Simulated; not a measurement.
The cell whose phonons are given is a generated cell of Te2Mo: the first start was made by placing the elements on the sites of a structure type, and the end was not matched to a known phase here, so it may be hypothetical. Known forms of Te2Mo include space group No. 194.

Phonons of a relaxed structure of Te$_{2}$Mo by density-functional perturbation theory (low response-accuracy setting, no LO–TO term) at Γ and zone-boundary points with q components 0 or ½ of the primitive reciprocal vectors. These are PBE (plane waves to 420 eV, PAW, scalar-relativistic) values and carry that method's errors. Γ-centred k-mesh 12×12×12, Fermi–Dirac smearing 0.05 eV. The values are rounded to 5 cm⁻¹; in metals and narrow-gap cells they move by 10 % and more with mesh and smearing.

```yaml
crystal:
  lattice:
    - [0.00000, 3.32891, 3.32891]
    - [3.32891, 0.00000, 3.32891]
    - [3.32891, 3.32891, 0.00000]
  atoms:
    - { symbol: Mo, position: [0.00000, 0.00000, 0.00000] }
    - { symbol: Te, position: [0.25000, 0.25000, 0.25000] }
    - { symbol: Te, position: [0.75000, 0.75000, 0.75000] }
```

Space group Fm-3m (No. 225), AFLOW prototype AB2_cF12_225_a_c (C1, as in CaF2).

```
q            wavenumbers (cm⁻¹; i marks imaginary)
-----------  -------------------------------------
Γ                       0 (×3), 120 (×3), 130 (×3)
L (½, 0, 0)             30 (×2), 95 (×3), 110 (×4)
X (½, ½, 0)   40i, 50 (×2), 80 (×2), 115 (×3), 160
```

Problem. What do these wavenumbers say about the structure?

Solution. Weak imaginary modes at X (½, ½, 0) (40i cm⁻¹); the cell is not a minimum at this level, though so soft a mode can shift with k-mesh and smearing. Relaxing along the mode tests it.

Problem. The atoms are displaced along the most unstable mode at X (½, ½, 0) (largest move 0.15 Å) and cell and atoms are relaxed. What results?

Solution. The pattern moves Mo by 0.00, Te by 1.00 (largest amplitude of each element, relative to the largest of all) and lowers the symmetry to P4₂/nmc (No. 137) in a cell of 6 atoms. On relaxation it ends in P4₂/nmc (No. 137), slightly lower in energy than the parent (by a few meV per atom, with k-meshes that differ between the two cells); volume +0.7 %. This supports the weak instability.

Te2Mo is modelled in the tetragonal space group P4₂/nmc, origin choice 1 (No. 137), Pearson symbol tP6. Conventional cell: a = b = 4.6803 Å, c = 6.7817 Å, α = β = γ = 90.00°. Mo on 2a is coordinated by 4 Te at 2.792 Å and 4 Te at 2.994 Å (cubic). Te on 4d sees 2 Mo at 2.792 Å and 2 Mo at 2.994 Å and 6 Te at 3.327–3.391 Å. (Neighbours: up to the widest gap in distance over summed covalent radii, below 1.35, at either atom; cation-cation and far metal-metal contacts left out.)

No spin polarisation in the result. A magnetic state may lie lower.
